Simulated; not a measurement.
# Si with carbon replacing Si: Gradients around a point defect

Defect: carbon replacing Si, neutral cell, 54 atoms; a supercell of Si (diamond type, Fd-3m) built from a COD entry, with the ions relaxed around the defect (PBE).

```cif
data_Si53C
_symmetry_space_group_name_H-M 'F-43m'
_symmetry_Int_Tables_number 216
_cell_length_a 16.2921
_cell_length_b 16.2921
_cell_length_c 16.2921
_cell_angle_alpha 90.000
_cell_angle_beta 90.000
_cell_angle_gamma 90.000
loop_
_atom_site_label
_atom_site_type_symbol
_atom_site_symmetry_multiplicity
_atom_site_Wyckoff_symbol
_atom_site_fract_x
_atom_site_fract_y
_atom_site_fract_z
C C 4 a 0.0000 0.0000 0.0000
Si2 Si 48 h 0.1638 0.0001 0.1638
Si5 Si 16 e 0.3333 0.8333 0.1667
Si9 Si 16 e 0.6667 0.6667 0.3333
Si15 Si 24 f 0.5000 0.6669 0.5000
Si28 Si 16 e 0.0723 0.9277 0.0723
Si29 Si 24 g 0.2500 0.9167 0.2500
Si33 Si 48 h 0.5835 0.7502 0.4165
Si41 Si 16 e 0.4167 0.5833 0.4167
Si54 Si 4 c 0.7500 0.2500 0.7500
```

One atom of each set is listed; the run and its k-mesh use a cell of 54 atoms with edges of 11.52, 11.52, 11.52 Å.

The numbers come from a DFT calculation (PBE, plane waves and PAW (field gradients read without the response of the frozen cores, which leaves them typically 4 to 6 % off), scalar-relativistic, 420 eV cutoff, Γ-centred 3×3×3 k-points, Fermi–Dirac smearing 0.01 eV).

V_zz is the principal component of the electric field gradient with the largest magnitude, and η = (V_xx − V_yy)/V_zz.

(1) What gradients do the nuclei at and around the defect feel?

## Answers

(1) The run is not spin-polarised.

```tsv
site	atoms alike	distance (Å)	to the next image (Å)	V_zz (10²¹ V/m²)	η
C	1	0.00	11.52	0.00	–
Si28	4	2.04	9.92	1.45	0.00
Si2	12	3.77	7.75	-0.77	0.93
Si33	12	4.50	8.03	0.14	0.53
Si15	6	5.43	8.59	0.031	0.38
Si29	6	5.92	5.92	0.99	0.84
Si5	4	6.65	6.65	0.047	0.00
Si9	4	6.65	6.65	-0.032	0.00
Si54	1	7.05	7.05	0.00	–
Si41	4	7.05	7.05	0.027	0.00
```

In the pure host every site is cubic and has no gradient, so all of these come from the defect and its images; values under about 0.05 can also be noise of the relaxation.

The impurity has 4 Si at 2.04 Å.

The defect repeats with the cell of 54 atoms, so it feels its images. Si29, Si5, Si9, Si54 and Si41 lie about as near to a second image as to the first, so V_zz and η there (zeros too) aren't those beside a lone defect. The relaxation keeps the site symmetry -43m of the start, so the impurity can't leave its site; a start off the site could end lower. With a gap of 0.3 eV on this mesh, small gradients can still move by 0.1 × 10²¹ V/m² or more as the k-mesh gets denser. Where η is near 1 the sign of V_zz means little.

The run behind this (54 atoms in its input) took 77 s of wall time on 4 threads of Intel Xeon Platinum 8488C (Sapphire Rapids), with a peak memory of 3.6 GiB. Command: `dft run input.yaml --threads 4 --pin off --max-ram 8192MiB --backend cpu --events-out ev --progress --plain --runs-dir out`. The machine was shared, so the time is rough. The program was a development build.
